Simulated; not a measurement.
## RaSi₂ (space group P-3m1, from a cell of BaSi2)

Level of theory: DFT, PBEsol, scalar-relativistic, no spin polarisation; plane waves to 600 eV with PAW datasets, Γ-centred 10×10×6 mesh, 0.05 eV Gaussian smearing. The datasets are the program's generated set soft_2.

```cif
data_structure
_symmetry_space_group_name_H-M 'P 1'
_symmetry_Int_Tables_number 1
_cell_length_a 4.0558
_cell_length_b 4.0558
_cell_length_c 5.4671
_cell_angle_alpha 90.000
_cell_angle_beta 90.000
_cell_angle_gamma 120.000
_cell_volume 77.88
loop_
_atom_site_label
_atom_site_type_symbol
_atom_site_fract_x
_atom_site_fract_y
_atom_site_fract_z
_atom_site_occupancy
Ra1 Ra 0.00000 0.00000 0.00000 1
Si1 Si 0.33333 0.66667 0.44137 1
Si2 Si 0.66667 0.33333 0.55863 1
```

The cell came from substitution into a structure type; whether the compound takes it is for experiment to say.

The cell above was scaled in volume, and shape and atoms were relaxed at each volume within its symmetry. Energies are counted from the cell above.

```json
{"V (Å³/atom)": "24.92", "ΔE (meV/atom)": "6.8", "P (GPa)": "2.3"}
{"V (Å³/atom)": "25.44", "ΔE (meV/atom)": "1.6", "P (GPa)": "1.0"}
{"V (Å³/atom)": "25.96", "ΔE (meV/atom)": "0.0", "P (GPa)": "0.0"}
{"V (Å³/atom)": "26.48", "ΔE (meV/atom)": "1.5", "P (GPa)": "-0.9"}
{"V (Å³/atom)": "27.00", "ΔE (meV/atom)": "6.1", "P (GPa)": "-1.8"}
```

(1) What do the points give for the equilibrium volume, the bulk modulus and its pressure derivative (third-order Birch–Murnaghan)?

Answer:

(1) V0 = 25.96 Å³/atom, B0 = 50 GPa, B0′ isn't fixed: the energies give 3.7, and a fit of the pressures differs by over 0.35.

B0·V0 = 49.9 GPa × 25.96 Å³ = 8.08 eV/atom sets the scale: near the minimum ΔE ≈ ½ B0 V0 x², with x = V/V0 − 1, and a pressure of 0.5 GPa squeezes the volume by about 1 %. At the ends of the curve: x = −4.0 % predicts 6.4 meV/atom and the run gives 6.8; x = +4.0 % predicts 6.5 meV/atom and the run gives 6.1. Compression costs more and expansion less than the parabola says, since the crystal stiffens as it shrinks; B0′ measures that.

For elements this heavy, spin–orbit coupling would shift levels and gaps; it isn't included here. The run is a metal.

Wall time of the runs with 3 atoms in the input, where recorded: PBEsol fixed-volume relaxation (4 runs), 13 to 15 s each; PBEsol single point, 16 s. They ran on 4 threads of Arm Neoverse V1. Launch command: `dft run input.yaml --threads 4 --pin off --max-ram 4096MiB --backend cpu --events-out ev --progress --plain --runs-dir out`. Each time covers all that its run computed. The hosts were shared, so the times are rough. The program was a development build.
